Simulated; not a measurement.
### Question
Hill shear modulus from PBE minus that from PBEsol (% of the latter), each on its own relaxed cell (plane waves, PAW; no spin–orbit coupling, no Hubbard U), over 29 phases of the class «sulfides, selenides and tellurides»: what sign and size do you expect?

### Answer
Mean -4 %, median -4 %, mean absolute 6 %; eight in ten lie between -10 and 8 %, and 21 % are above zero.

The phases are those computed here (of each formula those with measured values and the lowest at some level), not a balanced benchmark, and neither functional is the truth. Pairs that end in unlike spin orders or unlike minima (c/a over 6 % apart, 30 % for weakly bound crystals), magnets with 4f shells, solids of gases and phases set aside for tests are left out, and so are metals.

1 of the phases carry moments, in the orders computed and without U.

Spin orders computed, not proven ground states: MnS, nearly rock salt with PBE antiferromagnetic; MnS, nearly rock salt with PBEsol antiferromagnetic. All cells were relaxed under the symmetry of their starts (and spin orders); stability against distortions was not tested throughout. Cells of antiferromagnets are given as chemical subcells.

Potentials: the later of the program's two PAW sets.

The program is a plane-wave DFT code.
